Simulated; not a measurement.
# Putting Cu into YTe3

Method: DFT PBE+D3(BJ), scalar-relativistic, plane waves, PAW.

Plane waves to 420 eV, a k mesh through Γ of 8×8×8 on the computed 8-atom cell and Gaussian smearing (0.10 eV); no spin polarisation for the host; each changed cell takes a mesh and smearing chosen by its own gap and starts from the host's moments or customary ones, or runs without spin. Cells and atoms are relaxed to the nearest stationary point that keeps the symmetry of their start (forces under 0.02 to 0.04 eV/Å, stress under 0.1 to 0.2 GPa); energies are at zero smearing, without zero-point or thermal terms.

Relaxed host (gap on the mesh 0 eV):

```
CELL_PARAMETERS angstrom
2.14848 -12.62844 0.00000
2.14848 12.62844 0.00000
0.00000 0.00000 4.27680
ATOMIC_POSITIONS crystal
Y 0.16915 0.83085 0.25000
Y 0.83085 0.16915 0.75000
Te 0.92909 0.07091 0.25000
Te 0.07091 0.92909 0.75000
Te 0.57113 0.42887 0.25000
Te 0.42887 0.57113 0.75000
Te 0.29436 0.70564 0.25000
Te 0.70564 0.29436 0.75000
```

Cases: (1) 2 Cu in a 1×1×1 repeat of the cell, at (0.479 0.521 0.250), (0.521 0.479 0.750) in fractions of that repeat, 2.32 Å from the nearest atom of the relaxed host.

Task: Give the energy per Cu taken from Cu metal (negative: uptake is favourable), the mean voltage, the swelling and the final surroundings.

Result:
```json
{"case": "1", "formula": "YCuTe3", "energy per Cu (eV)": "0.57", "mean voltage (V)": "-0.57", "ΔV (%)": "+11.4", "principal strains (%)": "+8.5 +4.7 -2.0", "nearest host atoms of the first Cu": "5 (Te) from 2.60 Å", "gap (eV)": "0"}
```

Each ion keeps what symmetry its start has, so a lower place off a symmetric site can be missed, above all for H.

Voltages count 1 electron per Cu and hold for the ions inside the host, not for its break-up into other phases.

Relaxed structure of case 1:

```yaml
crystal:
  lattice:
    - [2.33167, -12.38134, 0.00000]
    - [2.33167, 12.38134, 0.00000]
    - [0.00000, 0.00000, 4.47729]
  atoms:
    - { symbol: Y, position: [0.15541, 0.84459, 0.25000] }
    - { symbol: Y, position: [0.81294, 0.18706, 0.75000] }
    - { symbol: Te, position: [0.90654, 0.09346, 0.25000] }
    - { symbol: Te, position: [0.06182, 0.93818, 0.75000] }
    - { symbol: Te, position: [0.56474, 0.43526, 0.25000] }
    - { symbol: Te, position: [0.40362, 0.59638, 0.75000] }
    - { symbol: Te, position: [0.28038, 0.71962, 0.25000] }
    - { symbol: Te, position: [0.68797, 0.31203, 0.75000] }
    - { symbol: Cu, position: [0.45965, 0.54035, 0.25000] }
    - { symbol: Cu, position: [0.50871, 0.49129, 0.75000] }
```

Spin-orbit coupling is left out.

Cost: 2 runs of about 24 core-minutes in all, on Intel Xeon Platinum 8488C (Sapphire Rapids) (shared hosts).